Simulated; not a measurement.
**Does relaxation matter for the field gradients of MoS2 with Nb replacing Mo?**

Start: a supercell of MoS2 (space group P6_3/mmc) built from a structure deposited in the COD, with all atoms left at the host's positions.

Space group P-6m2 (No. 187); a = 9.5070, c = 12.3240 Å, γ = 120.00°.

```
site  Wyckoff  site symmetry       x       y       z
  Nb       1a           -6m2  0.0000  0.0000  0.0000
 Mo2       6l            m..  0.0000  0.3333  0.0000
 Mo6       1c           -6m2  0.3333  0.6667  0.0000
 Mo8       1e           -6m2  0.6667  0.3333  0.0000
Mo10       3k            mm2  0.1111  0.8889  0.5000
Mo12       3k            mm2  0.1111  0.5556  0.5000
Mo14       3k            mm2  0.4444  0.2222  0.5000
 S19       2g            3m.  0.0000  0.0000  0.3730
 S20      12o              1  0.0000  0.3333  0.3730
 S24       2h            3m.  0.3333  0.6667  0.3730
 S26       2i            3m.  0.6667  0.3333  0.3730
 S28       6n            .m.  0.1111  0.8889  0.8730
 S30       6n            .m.  0.1111  0.5556  0.8730
 S32       6n            .m.  0.4444  0.2222  0.8730
```

One atom of each set is listed.

Method: Kohn–Sham DFT, PBE, plane waves and PAW, scalar-relativistic, 420 eV cutoff, Γ-centred 3×3×2 k-points, Fermi–Dirac smearing 0.01 eV, cell charge +1.

The largest force at the start is 0.51 eV/Å. Relaxing the ions at fixed cell moves them by 0.037 Å at most (atom 47, S) and 0.015 Å rms.

```
site  moved (Å)              first shell before               first shell after  V_zz before (10²¹ V/m²)  η before
  Nb      0.000                   6 S at 2.41 Å                   6 S at 2.44 Å                    -7.60      0.00
 Mo2      0.014                   6 S at 2.41 Å              6 S at 2.39–2.40 Å                    -6.14      0.42
 Mo6      0.000                   6 S at 2.41 Å                   6 S at 2.40 Å                    -6.53      0.00
 Mo8      0.000                   6 S at 2.41 Å                   6 S at 2.40 Å                    -6.54      0.00
Mo10      0.000                   6 S at 2.41 Å                   6 S at 2.40 Å                    -7.04      0.00
Mo12      0.000                   6 S at 2.41 Å                   6 S at 2.40 Å                    -6.95      0.01
 S19      0.006                  3 Mo at 2.41 Å                  3 Mo at 2.40 Å                    -4.88      0.00
 S26      0.006                  3 Mo at 2.41 Å                  3 Mo at 2.40 Å                    -4.74      0.00
 S28      0.037  2 Mo at 2.41 Å, 1 Nb at 2.41 Å  2 Mo at 2.40 Å, 1 Nb at 2.44 Å                    -5.42      0.61
 S32      0.014                  3 Mo at 2.41 Å                  3 Mo at 2.40 Å                    -4.59      0.08
```

(1) How do the gradients change?

Answers

(1) 

| site | V_zz after | η after | change of V_zz |
| --- | --- | --- | --- |
| Nb | -6.44 | 0.00 | +1.16 |
| Mo2 | -6.39 | 0.42 | -0.25 |
| Mo6 | -6.47 | 0.00 | +0.06 |
| Mo8 | -6.83 | 0.00 | -0.29 |
| Mo10 | -7.20 | 0.01 | -0.16 |
| Mo12 | -7.10 | 0.01 | -0.15 |
| S19 | -5.04 | 0.00 | -0.16 |
| S26 | -4.87 | 0.00 | -0.13 |
| S28 | -5.04 | 0.64 | +0.38 |
| S32 | -4.83 | 0.03 | -0.24 |

The largest change of V_zz is on Nb, from -7.60 to -6.44. In per cent, |V_zz| changes by -15 on Nb, -1 to +4 on Mo, -7 to +5 on S (all sites that start above 2). The table leaves out 4 of the 14 sites, with |V_zz| up to 7.07; their tensors move by 0.14 at most along any direction. The statements above cover all sites.

The run isn't spin-polarised, and a state with spin may lie lower. The defect repeats with the cell of 54 atoms, so it feels its images: sites between two images don't show the values beside a lone defect, and zeros or small values of η there can come from the images' arrangement. Mo and S carry a gradient in the pure host already, so the values there aren't the defect's effect alone. A uniform background compensates the cell's charge. The defect cell has no gap above 0.1 eV on its mesh, so the values can hang on the smearing and the k-mesh. Without spin–orbit coupling (the program notes it for Mo and Nb) the gradients can shift by some per cent, and by up to a factor of two, as the program warns.
Before: The neighbours have not yet relaxed around the defect (largest force 0.51 eV/Å), so a real crystal will differ.
After: The relaxation keeps the site symmetry -6m2 of the start, so the impurity can't leave its site; a distortion that would localise the partly filled state isn't explored.

Run times: of two timed runs behind this (inputs of 54 atoms), the shorter took 86 s of wall time and the longer 2.9 min, on 4 threads of Arm Neoverse V2. Launch command: `dft run input.yaml --threads 4 --pin off --max-ram 8192MiB --backend cpu --events-out ev --progress --plain --runs-dir out`. The machines were shared, and the program was a development build.
